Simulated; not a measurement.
Input and command of a calculation (plane waves; scalar-relativistic PAW potentials unless the input names others):

```yaml
crystal:
  lattice:
    - [3.2112931008, 0.0, 0.0]
    - [0.0, 3.2112931008, 0.0]
    - [0.0, 0.0, 24.1286676956]
  atoms:
    - { symbol: Si, position: [0.5, 0.5, 0.3106653638] }
    - { symbol: Si, position: [0.0, 0.0, 0.3629813173] }
    - { symbol: W, position: [0.5, 0.5, 0.41846322] }
    - { symbol: Si, position: [0.0, 0.0, 0.4722066647] }
    - { symbol: Si, position: [0.5, 0.5, 0.5277933361] }
    - { symbol: W, position: [0.0, 0.0, 0.5815367791] }
    - { symbol: Si, position: [0.5, 0.5, 0.6370186822] }
    - { symbol: Si, position: [0.0, 0.0, 0.6893346367] }
basis:
  ecutwfc: 500
kpoints:
  mp_grid: { grid: [11, 11, 1] }
hamiltonian:
  xc: r2scan
scf:
  occupations: { method: gaussian, width: 0.1 }
  mixing_beta: 400
  max_iter: 100
output:
  forces: true
  eigenvalues: true
efield:
  axis: 3
  dipole_correction: true
  ramp_width: 0.04
```

```bash
dft run input.yaml --threads 1 --pin off --max-ram 2560MiB --backend cpu --events-out ev --progress --plain --runs-dir out
```

Will this input run?

The program refuses it, because of a keyword of another program (scf.mixing_beta: not typed → 400). Without that key it is accepted.

Abridged log:
```
Error: YAML parse error: error: line 23 column 3: unknown field `mixing_beta`, expected one of max_iter, algorithm, n_extra_bands, self_checks, convergence, lower_state_search, omitted_lower_state_checks, lower_solution_reach, mixing, occupations, eigensolver, initial_density, exx
  --> <input>:23:3
   |
21 | scf:
22 |   occupations: { method: gaussian, width: 0.1 }
23 |   mixing_beta: 400
   |   ^ unknown field `mixing_beta`, expected one of max_iter, algorithm, n_extra_bands, self_checks, convergence, lower_state_search, omitted_lower_state_checks, lower_solution_reach, mixing, occupations, eigensolver, initial_density, exx
24 |   max_iter: 100
25 | output:
   |
```